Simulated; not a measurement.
Input and command of a calculation (plane waves; scalar-relativistic PAW potentials unless the input names others):

```yaml
crystal:
  lattice:
    - [0.0, 5.5466431504, 5.5466431504]
    - [5.5466431504, 0.0, 5.5466431504]
    - [5.5466431504, 5.5466431504, 0.0]
  atoms:
    - { symbol: Cs, position: [0.75, 0.75, 0.749961559] }
    - { symbol: Cs, position: [0.25, 0.25, 0.249961559] }
    - { symbol: Tl, position: [0.5, 0.5, 0.4989136722] }
    - { symbol: In, position: [0.0, 0.0, 0.003824512] }
    - { symbol: Cl, position: [0.769068677, 0.230931323, 0.2285330993] }
    - { symbol: Cl, position: [0.2287929516, 0.2287929516, 0.7688088247] }
    - { symbol: Cl, position: [0.2266545802, 0.7733454198, 0.7709471961] }
    - { symbol: Cl, position: [0.230931323, 0.769068677, 0.2285330993] }
    - { symbol: Cl, position: [0.7733454198, 0.2266545802, 0.7709471961] }
    - { symbol: Cl, position: [0.7712070484, 0.7712070484, 0.2263947279] }
basis:
  ecutwfc: 420
kpoints:
  mp_grid: { grid: [4, 4, 4] }
hamiltonian:
  xc: lda+u
  dispersion: d3bj
scf:
  occupations: { method: gaussian, width: 0.05 }
  max_iter: 100
output:
  forces: true
  eigenvalues: true
  stress: true
```

```bash
dft run input.yaml --threads 2 --pin off --max-ram 5120MiB --backend cpu --events-out ev --progress --plain --runs-dir out
```

Problem. Will this input run?

Solution. The program refuses it, because of an unknown functional (hamiltonian.xc: "pbe" → "lda+u"). With the sound run's settings it is accepted.

Abridged log:
```
Error: YAML parse error: error: line 22 column 7: hamiltonian.xc: unknown variant `lda+u`, expected one of `lda`, `lda-pw`, `pw92`, `pbe`, `pbesol`, `rpbe`, `revpbe`, `blyp`, `pbe0`, `revpbe0`, `b3lyp`, `b3lyp5`, `hse06`, `wpbeh`, `hiss`, `lc_wpbe`, `cam_b3lyp`, `hf`, `r2scan`, `r2scanh`, `r2scan0`, `r2scan50`
  --> <input>:22:7
   |
20 |   mp_grid: { grid: [4, 4, 4] }
21 | hamiltonian:
22 |   xc: lda+u
   |       ^ hamiltonian.xc: unknown variant `lda+u`, expected one of `lda`, `lda-pw`, `pw92`, `pbe`, `pbesol`, `rpbe`, `revpbe`, `blyp`, `pbe0`, `revpbe0`, `b3lyp`, `b3lyp5`, `hse06`, `wpbeh`, `hiss`, `lc_wpbe`, `cam_b3lyp`, `hf`, `r2scan`, `r2scanh`, `r2scan0`, `r2scan50`
23 |   dispersion: d3bj
24 | scf:
   |
```